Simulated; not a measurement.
# AlB2-type PaGe₂

The computed numbers are results of PBE, scalar-relativistic (collinear spin) in a plane-wave PAW code at 420 eV, Γ-centred 10×10×10 mesh, 0.05 eV Gaussian smearing; PAW files: the program's generated set soft_2.

```
Pa Ge
1.0
     4.34713    0.00000    0.00000
    -2.17356    3.76472    0.00000
     0.00000    0.00000    3.84538
Pa Ge
1 2
Direct
  0.00000 0.00000 0.00000
  0.33333 0.66667 0.50000
  0.66667 0.33333 0.50000
```

The cell came from substitution into a structure type; whether the compound takes it is for experiment to say.

Magnetic state: non-magnetic, site spin moments none.

Cell and atoms are those of this level's equilibrium.

Path: Γ–M–K–Γ–A–L–H–A | L–M | H–K, with Γ = (0.000, 0.000, 0.000), M = (0.500, 0.000, 0.000), K = (0.333, 0.333, 0.000), A = (0.000, 0.000, 0.500), L = (0.500, 0.000, 0.500), H = (0.333, 0.333, 0.500) in reciprocal vectors of the calculation's cell.

Bands as a text map, energy in eV from the Fermi level (dashes), each leg drawn with the same width, + spin up, o spin down, # both:
```
  3.71 |# # ##### #          #    ###      #####    ##   ### ##   #        
  3.43 | #   #####          #   #          ###     ## #   ### #   #        
  3.14 | ##              # #           ## #   # #            # # #    #    
  2.86 |#####             # ##   #             # # #  #       # #    ###   
  2.57 |  ####             #           # #      ###  # #       ##  ##   #  
  2.29 |   # #######   ####   # # #   #          #     #        ###    #   
  2.00 |##   ##############  ###   # ## #    ####  #    #       ###     ###
  1.71 |  ###     #   #  #  #  #    #     ###       # #  ####  #         ##
  1.43 |  ##    ###### ## ##    #      # #             #     ##            
  1.14 |##  ####    ######  ###  #############       ##############       #
  0.86 |############################## ####################### ############
  0.57 |###########################  #################### #################
  0.29 |   #########   #####     ################  ################  ###   
  0.00 |--#############--####----#----#-#--------##---##----------####-####
 -0.29 |###  #####  ### #  ###### #    #  #######  #      ##     ##      ##
 -0.57 |    #     ## # ##      ##  ## #  #          #  # #  #   #          
 -0.86 |   #        ## ####      #   #  #            #  #                  
 -1.14 |              #       #   #  # #                #    # #          #
 -1.43 |###        ### # #####     ## #               ## #    #          # 
 -1.71 |   #########    ###            #               ##        ##     #  
 -2.00 |  ##                  #      #  #             #       ###      #   
 -2.29 |    #    #                       #######     #    ######      #    
 -2.57 |     #  #           #      ##           #####    #   #     ###     
 -2.86 | #    ##               #  ####          #  #    ##      ###        
 -3.14 |                         #             #            #              
 -3.43 |   #####               ##     #    ####  ####  #  ##     ###       
 -3.71 |###     #         #######    # #  #    ##   ###        ##   #      
 -4.00 |                                ##    #      #  #     #      #     
        Γ      M      K      Γ      A      L      H      AL       MH      K
```

Question: By these bands, is it a metal or an insulator, and if it has a gap, where are the band edges on this path?

Answer: A metal: bands cross the Fermi level.

With 41 valence electrons in the calculation's cell and no magnetic order, the bands, two electrons each, can't all be full or empty: band theory demands a metal. (Only strong correlation, outside this picture, could make a Mott insulator of it.)

No spin–orbit coupling, a notable omission for heavy elements.

Cost: a run of the calculation behind this (3 atoms in its input, 2 SCF iterations) took 74 s on 2 threads of Arm Neoverse N1, with a peak memory of 0.78 GiB. Command: `dft run input.yaml --threads 2 --pin off --max-ram 3072MiB --backend cpu --events-out ev --progress --plain --runs-dir out`. The host was shared, so the time is rough. The program was a development build.
